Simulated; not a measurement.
Simulated powder pattern, Mo Kα, λ = 0.71073 Å (kinematic, ideal powder, no thermal factors, no anomalous dispersion; the 30 strongest lines at most, above 1 %, up to 2θ = 45°):

```
2θ (°)  d (Å)  I/Imax (%)
------  -----  ----------
14.24   2.867          26
16.46   2.483         100
23.35   1.756          73
27.46   1.497          13
28.70   1.434          25
33.26   1.242          12
36.35   1.139         4.6
37.33   1.110          31
41.04   1.014          22
43.66   0.956         2.7
```

The pattern belongs to a structure relaxed with plane-wave PAW LDA.

**Question.** Pick the material that matches.
(A) ZnS, rock salt
(B) BeO, wurtzite
(C) ZnSe, rock salt
(D) LaAlO3, cubic perovskite

**Answer.** A, ZnS, rock salt

**Question.** Give the lattice parameters.

**Answer.** a = 4.966 Å.

Space group Fm-3m (rock salt). This is a known high-pressure phase of the composition, computed here at zero pressure and temperature. The LDA relaxation kept the symmetry of its start; of distortions, only those at the zone centre were tested.

Potentials: the earlier of the program's two PAW sets. The files were generated under PBE; for other functionals the program regenerates the frozen cores, and for LDA and PBEsol the local potential too.
